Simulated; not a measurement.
## Magnets for spintronic electrodes and motors

Candidates compared on computed values. A working magnet needs a large saturation polarisation and a Curie temperature well above its operating point.

The reference row is hcp Co. Operating temperature 300 K. The collinear order of each row was imposed and found stable against small rotations, which does not prove it the lowest.

Data:

Computed with a plane-wave PAW program. net moment, T_C, mean-field T_C: PBEsol, couplings at constrained moments, classical spins; volume per atom: cell as filed or relaxed beforehand, not relaxed at this level.

Working rules: μ₀M_s = μ₀μ_B × moment/V = 11.65 T × moment/V; ceiling (μ₀M_s)²/4μ₀ = 198.9 × (μ₀M_s)²; reduced temperature by the Tyablikov value (over 1: not ordered).

```tsv
crystal	net moment (μB/atom)	V (Å³/atom)	T_C, Tyablikov (K)	T_C, mean field (K)	μ₀M_s (T)	energy-product ceiling (kJ/m³)	T/T_C
MnSi (P2₁3)	0.43	11.27	95	250	0.444	39	3.16
hcp Ni	0.62	10.57	450	560	0.683	93	0.67
CoPt (P4/mmm)	1.12	13.36	650	880	0.977	190	0.46
hcp Co, reference	1.59	10.64	1400	1800	1.741	600	0.21
```

No claim is made that these are known or stable phases: hcp Ni. Magnetic states: MnSi ferromagnetic, as set for this run (the real crystal orders in a long-period helix, which comes from spin–orbit coupling); hcp Ni ferromagnetic, as set for this run; CoPt ferromagnetic, as set for this run; hcp Co ferromagnetic, as set for this run. Cells under pressure at the level used (negative: too large): MnSi −2 GPa, hcp Ni −3 GPa, CoPt −7 GPa, hcp Co −6 GPa. Spin–orbit coupling is left out unless named.

Worked example:

Worked for CoPt:

μ₀M_s = 11.65 × 1.12/13.36 = 0.977 T; energy-product ceiling: 198.9 × 0.977² = 190 kJ/m³; T/T_C: 300/650 = 0.46.

Result:

By saturation polarisation (highest first): hcp Co (1.741 ± 0.072), CoPt (0.977 ± 0.040), hcp Ni (0.683 ± 0.028), MnSi (0.444 ± 0.018). The ± follows from allowances picked for this note (net moment 4 %, volume per atom 1 %), carried to first order and added in quadrature; ≈ joins neighbours closer than their two ± added in quadrature. 0 of the 3 others clearly beat the reference on this figure.

The trade-off between high saturation polarisation and high T_C leaves these rows undominated: hcp Co (1.741, 1400). The reference is on the front.

Caveats:

Moments are for 0 K. Mean field overestimates T_C; couplings of metals are not converged in the k mesh. The energy-product ceiling also needs a large anisotropy, which is not computed here. The rows are a sample and no shortlist: familiar crystals first, some related and some not, whatever their agreement with measurement; tables with many equal figures were not kept. Limits of the draw: over 0.05 μB an atom. As a rule kept out of such tables: 4f compounds, cells found unstable in the tests at hand, cells close to a higher symmetry, and runs set to a pressure or over 12 % in volume from the crystal's fullest run.
